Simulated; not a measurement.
GaFe$_{3}$ (Cu3Au type, Pm-3m) is relaxed with PBE in a plane-wave PAW code. What lattice parameters of the conventional cell result?

a = 3.656 Å.

These are the values of the symmetrised cell.

The first step of the workflow began from a Materials Project structure, measured or hypothetical; the Crystallography Open Database files this formula in space group No. 221, but the cells were not matched. Whether it is the stable phase at ambient conditions was not checked. Symmetry was held in the PBE relaxation; its stability against distortions is not shown here. The final state is ferromagnetic, chosen from 4 collinear starts compared on coarse meshes (ties went to the first, and starts can fall back to one state), not a proven ground state.

Potentials: the later of the program's two PAW sets.
